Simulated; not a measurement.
GaP:
```cif
data_Ga4P4
_chemical_formula_sum 'Ga4 P4'
_space_group_name_H-M_alt 'F-43m'
_space_group_IT_number 216
_space_group_name_Hall 'F -4 2 3'
_cell_length_a 5.43887
_cell_length_b 5.43887
_cell_length_c 5.43887
_cell_angle_alpha 90.000
_cell_angle_beta 90.000
_cell_angle_gamma 90.000
loop_
_atom_site_label
_atom_site_type_symbol
_atom_site_symmetry_multiplicity
_atom_site_Wyckoff_symbol
_atom_site_fract_x
_atom_site_fract_y
_atom_site_fract_z
_atom_site_occupancy
Ga1 Ga 4 a 0.00000 0.00000 0.00000 1
P1 P 4 c 0.25000 0.25000 0.25000 1
```
(The calculation used a cell of 2 atoms; values per cell refer to that cell.)

Relaxed with PBEsol. Independent-particle spectrum: no excitons, no local fields, no scissors shift; 0.1 eV broadening; ε₁ of the summed bands alone.

Problem. Tabulate the dielectric function from PBEsol in a plane-wave PAW code.

Solution. 

```tsv
E (eV)	ε₁ xx	ε₂ xx
0.0	11.19	0.00
0.3	11.25	0.00
0.6	11.43	0.00
0.9	11.74	0.00
1.2	12.24	0.00
1.5	13.01	0.00
1.8	14.38	0.18
2.1	15.76	0.89
2.4	18.21	1.55
2.7	25.12	7.15
3.0	15.94	13.47
3.3	14.18	11.63
3.6	16.52	11.31
3.9	17.91	18.45
4.2	19.10	24.35
4.5	-9.78	36.16
4.8	-9.05	17.19
5.1	-5.93	12.72
5.4	-4.35	12.09
5.7	-5.02	14.62
6.0	-7.83	9.37
6.3	-6.87	7.25
6.6	-6.33	5.96
6.9	-5.77	4.76
7.2	-5.09	3.89
7.5	-4.48	3.27
7.8	-3.93	2.82
8.1	-3.41	2.44
8.4	-2.72	2.56
8.7	-3.04	2.54
9.0	-2.96	2.02
9.3	-2.65	1.66
9.6	-2.28	1.56
9.9	-2.22	1.53
10.2	-2.17	1.26
10.5	-1.93	1.07
10.8	-1.76	0.95
11.1	-1.60	0.83
11.4	-1.45	0.73
11.7	-1.29	0.65
12.0	-1.15	0.57
```

Problem. From ε at 3.2 eV (xx: 14.29 + 12.16i), find n, k, the normal reflectivity and the absorption coefficient.

Solution. n = 4.07, k = 1.496, R = 42 %, α = 2kE/ħc = 490000 cm⁻¹.

With all bands, ε∞ without local fields is 11.3. DFPT, with local fields, gives 10.6.

Symmetry was held in the PBEsol relaxation. Scalar-relativistic: spin–orbit coupling is off unless named, which matters more the heavier the elements.

Potentials: the earlier of the program's two PAW sets. The files were generated under PBE; for other functionals the program regenerates the frozen cores, and for LDA and PBEsol the local potential too.
